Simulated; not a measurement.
An input:

Input:
```yaml
crystal:
  lattice:
    - [5.5807091987, 0.0, 0.0]
    - [0.0, 5.5807091987, 0.0]
    - [0.0, 0.0, 5.5807091987]
  atoms:
    - { symbol: V, position: [0.0, 0.0, 0.0] }
    - { symbol: Cu, position: [0.0, 0.5, 0.0] }
    - { symbol: Cu, position: [0.5, 0.0, 0.0] }
    - { symbol: Cu, position: [0.0, 0.0, 0.5] }
    - { symbol: Se, position: [0.2428039307, 0.2428039307, 0.2428039307] }
    - { symbol: Se, position: [0.2428039307, 0.7571960693, 0.7571960693] }
    - { symbol: Se, position: [0.7571960693, 0.7571960693, 0.2428039307] }
    - { symbol: Se, position: [0.7571960693, 0.2428039307, 0.7571960693] }
kpoints:
  mp_grid: { grid: [5, 5, 5] }
hamiltonian:
  xc: r2scan
  pseudopotentials: { kind: paw }
scf:
  occupations: { method: gaussian, width: 0.01 }
relax:
  f_tol: 0.01
  max_steps: 60
  cell: { stress_tol: 0.008 }
output: { eigenvalues: true }
```

How many symmetry operations and irreducible k-points will the run report?

24 operations, 10 of 125 k-points.

With a cutoff of 500 eV, how many plane waves at Γ?

4385.

It took around 2.2 core-minutes (rough) on shared server cores.

Space group P-43m. The first step of the workflow began from a Materials Project structure, measured or hypothetical; the Crystallography Open Database copy checked does not list it. Whether it is the stable phase at ambient conditions was not checked. The cell was relaxed with r²SCAN under the symmetry of its start; whether a distortion lowers the energy is not shown. No spin polarisation was allowed.

Potentials: the later of the program's two PAW sets.

The program is a plane-wave DFT code.
